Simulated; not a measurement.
Ba3Cd2As4, vacancy hop by nudged elastic band

Input:

```yaml
crystal:
  lattice:
    - [2.7e-07, 9.20755, 1.1e-07]
    - [8.53740793, -2.30188775, -3.0e-08]
    - [2.770628, 0.0, -6.751451]
  atoms:
    - { symbol: Ba, position: [0.06915758, 0.2861022, 0.4208869] }
    - { symbol: Ba, position: [0.43081132, 0.71746908, 0.57639219] }
    - { symbol: Ba, position: [-0.00127537, -0.00311793, 0.00562623] }
    - { symbol: Cd, position: [0.16372467, 0.66145615, 0.96850709] }
    - { symbol: Cd, position: [0.33727626, 0.33895507, 0.02750412] }
    - { symbol: As, position: [0.10250606, 0.41474525, 0.8091564] }
    - { symbol: As, position: [0.39463776, 0.58299117, 0.18978641] }
    - { symbol: As, position: [0.24906371, 0.99030056, 0.66737823] }
    - { symbol: As, position: [0.25381847, 0.012285, 0.32658661] }
    - { symbol: Ba, position: [0.57204863, 0.2820298, 0.42004994] }
    - { symbol: Ba, position: [0.92622462, 0.71629384, 0.57706635] }
    - { symbol: Ba, position: [0.49882192, -0.00111644, 0.00155821] }
    - { symbol: Cd, position: [0.6622295, 0.66206121, 0.97337717] }
    - { symbol: Cd, position: [0.83889817, 0.34120326, 0.02916628] }
    - { symbol: As, position: [0.89569301, 0.58083711, 0.18938602] }
    - { symbol: As, position: [0.74761114, 0.98537523, 0.67511768] }
    - { symbol: As, position: [0.75681012, 0.01145208, 0.3241311] }
kpoints:
  mp_grid: { grid: [2, 2, 2] }
magnetization:
  spin_polarized: false
scf:
  occupations: { method: fermi_dirac, width: 0.05 }
hamiltonian:
  pseudopotentials: { kind: paw }
  xc: pbe
basis:
  ecutwfc: 420
neb:
  images: 3
  relax_end_points: true
  climbing: true
  f_tol: 0.1
  max_iterations: 40
  order_check: false
  final_atoms:
    - { symbol: Ba, position: [0.06915758, 0.2861022, 0.4208869] }
    - { symbol: Ba, position: [0.43081132, 0.71746908, 0.57639219] }
    - { symbol: Ba, position: [-0.00127537, -0.00311793, 0.00562623] }
    - { symbol: Cd, position: [0.16372467, 0.66145615, 0.96850709] }
    - { symbol: Cd, position: [0.33727626, 0.33895507, 0.02750412] }
    - { symbol: As, position: [0.10250606, 0.41474525, 0.8091564] }
    - { symbol: As, position: [0.60311221, 0.40554631, -0.19003012] }
    - { symbol: As, position: [0.24906371, 0.99030056, 0.66737823] }
    - { symbol: As, position: [0.25381847, 0.012285, 0.32658661] }
    - { symbol: Ba, position: [0.57204863, 0.2820298, 0.42004994] }
    - { symbol: Ba, position: [0.92622462, 0.71629384, 0.57706635] }
    - { symbol: Ba, position: [0.49882192, -0.00111644, 0.00155821] }
    - { symbol: Cd, position: [0.6622295, 0.66206121, 0.97337717] }
    - { symbol: Cd, position: [0.83889817, 0.34120326, 0.02916628] }
    - { symbol: As, position: [0.89569301, 0.58083711, 0.18938602] }
    - { symbol: As, position: [0.74761114, 0.98537523, 0.67511768] }
    - { symbol: As, position: [0.75681012, 0.01145208, 0.3241311] }
```

The command:

```bash
dft run input.yaml --threads 4 --pin off --max-ram 8192MiB --backend cpu --events-out ev --progress --plain --runs-dir out
```

Origin of the cell: a database entry, scaled a little.

The cell is 2×1×1 cells of Ba3Cd2As4 with one As taken out; atom 7 (As) hops into the empty site, 4.31 Å away before the end points are relaxed. All atoms were shaken by about 0.02 Å first.

Output (shortened):

```
SCF iter   1: F=—  HF=-102721.533806 eV  Δρ=2.21e-3  dr2=1.57e-1  defer=27
SCF iter   2: F=—  HF=-102721.518890 eV  Δρ=1.80e-3  dr2=7.02e-2  defer=122
SCF iter   3: F=—  HF=-102721.506878 eV  Δρ=6.80e-4  dr2=1.44e-2  defer=122
[… 4 lines left out …]
SCF iter   8: F=—  HF=-102721.504615 eV  Δρ=7.85e-6  dr2=6.75e-7  defer=122
SCF iter   9: F=—  HF=-102721.504615 eV  Δρ=3.53e-6  dr2=1.17e-7  defer=122
SCF iter  10: F=-102721.504615 eV  HF=-102721.504615 eV  Δρ=1.54e-6  dr2=2.20e-8
NEB iter   1: max|band force component| = 4.544e1 eV/Å  barrier→ = 31.6000 eV  barrier← = 31.6005 eV  Δτ_max = 0.2000 Å  (54 SCF iters)
NEB iter   2: max|band force component| = 2.128e1 eV/Å  barrier→ = 15.4274 eV  barrier← = 15.4278 eV  Δτ_max = 0.1972 Å  (30 SCF iters)
NEB iter   3: max|band force component| = 1.107e1 eV/Å  barrier→ = 8.2757 eV  barrier← = 8.2762 eV  Δτ_max = 0.1956 Å  (30 SCF iters)
NEB iter   4: max|band force component| = 4.920e0 eV/Å  barrier→ = 4.6265 eV  barrier← = 4.6270 eV  Δτ_max = 0.1931 Å  (27 SCF iters)
NEB iter   5: max|band force component| = 2.198e0 eV/Å  barrier→ = 3.2211 eV  barrier← = 3.2215 eV  Δτ_max = 0.1959 Å  (28 SCF iters)
NEB iter   6: max|band force component| = 8.306e-1 eV/Å  barrier→ = 2.7640 eV  barrier← = 2.7644 eV  Δτ_max = 0.1956 Å  (26 SCF iters)
NEB iter   7: max|band force component| = 3.665e-1 eV/Å  barrier→ = 2.6358 eV  barrier← = 2.6363 eV  CI = image 2  Δτ_max = 0.1994 Å  (26 SCF iters)
NEB iter   8: max|band force component| = 4.887e-1 eV/Å  barrier→ = 2.5541 eV  barrier← = 2.5545 eV  CI = image 2  Δτ_max = 0.1992 Å  (26 SCF iters)
NEB iter   9: max|band force component| = 4.929e-1 eV/Å  barrier→ = 2.4599 eV  barrier← = 2.4603 eV  CI = image 2  Δτ_max = 0.1988 Å  (26 SCF iters)
NEB iter  10: max|band force component| = 3.978e-1 eV/Å  barrier→ = 2.3678 eV  barrier← = 2.3682 eV  CI = image 2  Δτ_max = 0.1942 Å  (26 SCF iters)
NEB iter  11: max|band force component| = 2.596e-1 eV/Å  barrier→ = 2.3150 eV  barrier← = 2.3155 eV  CI = image 2  Δτ_max = 0.1037 Å  (26 SCF iters)
NEB iter  12: max|band force component| = 1.867e-1 eV/Å  barrier→ = 2.3074 eV  barrier← = 2.3079 eV  CI = image 2  Δτ_max = 0.0736 Å  (23 SCF iters)
NEB iter  13: max|band force component| = 9.335e-2 eV/Å  barrier→ = 2.2979 eV  barrier← = 2.2984 eV  CI = image 2  Δτ_max = 0.1185 Å  (23 SCF iters)
NEB iter  14: max|band force component| = 2.144e-1 eV/Å  barrier→ = 2.2787 eV  barrier← = 2.2791 eV  CI = image 2  Δτ_max = 0.0596 Å  (8 SCF iters)
NEB iter  15: max|band force component| = 1.363e-1 eV/Å  barrier→ = 2.2626 eV  barrier← = 2.2631 eV  CI = image 2  Δτ_max = 0.1184 Å  (23 SCF iters)
NEB iter  16: max|band force component| = 1.231e-1 eV/Å  barrier→ = 2.2371 eV  barrier← = 2.2376 eV  CI = image 2  Δτ_max = 0.1179 Å  (26 SCF iters)
NEB iter  17: max|band force component| = 7.809e-2 eV/Å  barrier→ = 2.2168 eV  barrier← = 2.2172 eV  CI = image 2  Δτ_max = 0.1184 Å  (25 SCF iters)
NEB iter  18: max|band force component| = 2.026e-1 eV/Å  barrier→ = 2.1988 eV  barrier← = 2.1993 eV  CI = image 2  Δτ_max = 0.1269 Å  (9 SCF iters)
NEB iter  19: max|band force component| = 7.008e-2 eV/Å  barrier→ = 2.1925 eV  barrier← = 2.1930 eV  CI = image 2  Δτ_max = 0.0214 Å  (26 SCF iters)
NEB iter  20: max|band force component| = 9.662e-2 eV/Å  barrier→ = 2.1907 eV  barrier← = 2.1911 eV  CI = image 2  Δτ_max = 0.0000 Å  (7 SCF iters)
--- NEB band (5 images, 20 band iterations, 495 SCF iterations, 83 more in tests of the images' electronic states and relaxations of end points) ---
  forward barrier  = 2.190679 eV
  backward barrier = 2.191133 eV
  lagrangian_above_aufbau_ev (what the smearing adds, to first order; not taken off the barriers): saddle image -0.025415 eV, end points -0.027393 and -0.027697 eV
  climbing image's point = of an order that was not read
  energies are F+E_penalty+E_count in eV, relative to image 0
  image     s (Å)  Δ vs image 0  max|band force component| (eV/Å)
      0    0.0000      0.000000                                 —
      1    1.9610      0.797130                          9.662e-2
  *   2    3.8952      2.190679                          4.504e-2
      3    5.5686      0.897854                          4.586e-2
      4    7.2443     -0.000454                                 —
```

The converged band:

| image | path over all atoms (Å) | ΔF (eV) | As x | y | z (Å) |
| --- | --- | --- | --- | --- | --- |
| 0 | 0.00 | 0.000 | 5.52 | 2.33 | -1.38 |
| 1 | 1.96 | 0.797 | 5.18 | 2.48 | -0.89 |
| 2 | 3.90 | 2.191 | 4.68 | 3.69 | 0.18 |
| 3 | 5.57 | 0.898 | 3.71 | 4.40 | 0.74 |
| 4 | 7.24 | 0.000 | 3.00 | 4.58 | 1.39 |

Highest image (2), forces in eV/Å:

```xyz
17
Lattice="0.000 9.208 0.000 8.537 -2.302 0.000 2.771 0.000 -6.751" Properties=species:S:1:pos:R:3:forces:R:3 pbc="T T T" image=2
Ba    3.458   -0.018   -2.765    0.001   -0.005    0.002
Ba    7.738    2.220   -3.804    0.003    0.014   -0.010
Ba   -0.096   -0.038    0.167   -0.011   -0.015    0.002
Cd    8.289    0.188   -6.523   -0.005   -0.007   -0.004
Cd    2.601    2.139    0.025    0.013   -0.008   -0.010
As    5.728   -0.103   -5.311    0.000    0.002   -0.004
As    4.678    3.686    0.179   -0.010   -0.003    0.014
As   10.256    0.023   -4.486    0.010   -0.001    0.001
As    0.804    2.242   -2.026   -0.013   -0.002    0.004
Ba    3.250    4.545   -2.650    0.012    0.013   -0.003
Ba    7.785    6.832   -3.998   -0.002    0.008    0.019
Ba   -0.144    4.666    0.187    0.009    0.003   -0.003
Cd    9.194    4.612   -8.437    0.008    0.002   -0.006
Cd    3.026    6.810   -0.095   -0.007    0.003    0.003
As    5.509    7.170   -1.359    0.001    0.006   -0.003
As   10.309    4.600   -4.327   -0.027    0.000    0.045
As    0.937    6.867   -1.982    0.017   -0.008   -0.046
```

Barrier of this path: 2.19 eV forwards, 2.19 eV backwards, after 20 band iterations.

Caveats: no moments, though an odd count or open d shells may carry them; the k mesh is coarse if the cell is a metal; a small cell with a neutral vacancy and no spin, whose shape can make like sites unlike; the cell is held at a rescaled volume, and strain moves barriers; the hop was drawn among near neighbours and need not be the easiest path; few images and a loose tolerance, and neither the top nor the ends were tested for their order.

Time: 18 min on 4 threads of Arm Neoverse V1, with other jobs on the host, peak memory 3.2 GiB, from the program's own first density.
